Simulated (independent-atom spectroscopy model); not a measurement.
## Electron backscattering and penetration of Al₂CoCl₈

Material: Al₂CoCl₈, density 2.241 g/cm³ (from a DFT-relaxed cell). Monte Carlo simulation with 6000 electron tracks, free-atom Dirac elastic cross sections and the Joy-Luo stopping power; no straggling, secondaries or channelling.

Beam tilt 60° from the normal.

| beam (keV) | backscatter coefficient | mean exit energy / beam energy | depth holding 99 % of tracks (nm) | median deposition depth (nm) | radius holding 90 % of exits (nm) |
| --- | --- | --- | --- | --- | --- |
| 2 | 0.42 | 0.70 | 82 | 20 | 57 |
| 5 | 0.43 | 0.73 | 340 | 90 | 240 |
| 50 | 0.44 | 0.74 | 17000 | 4800 | 12000 |

Run: 1.4 s of CPU time on 1 thread of Intel(R) Xeon(R) Processor @ 2.60GHz (shared host), peak memory 0.87 GiB.
